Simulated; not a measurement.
A starting guess for BN:

```yaml
crystal:
  lattice:
    - [0.00000, 1.72508, 1.72508]
    - [1.72508, 0.00000, 1.72508]
    - [1.72508, 1.72508, 0.00000]
  atoms:
    - { symbol: N, position: [0.00000, 0.00000, 0.00000] }
    - { symbol: B, position: [0.50000, 0.50000, 0.50000] }
```

What pressure does plane-wave PAW PBEsol find here?

11.9 GPa.

Cell and atoms are relaxed under the start's symmetry. What changes?

The volume grows by 2.9 % and the energy changes by -5 meV/atom; space group Fm-3m. Structure at the end of this first relaxation, on a 12×12×12 k-mesh:
```yaml
crystal:
  lattice:
    - [0.00000, 1.74132, 1.74132]
    - [1.74132, 0.00000, 1.74132]
    - [1.74132, 1.74132, 0.00000]
  atoms:
    - { symbol: N, position: [0.00000, 0.00000, 0.00000] }
    - { symbol: B, position: [0.50000, 0.50000, 0.50000] }
```

The cell is a constructed one: a structure type filled with these elements; neither database checked (COD, Materials Project) lists it. It is not the phase usual at ambient conditions (space group No. 186, 194, 216). Symmetry was held in the PBEsol relaxation; whether a distortion lowers the energy is not shown.

Potentials: the later of the program's two PAW sets.
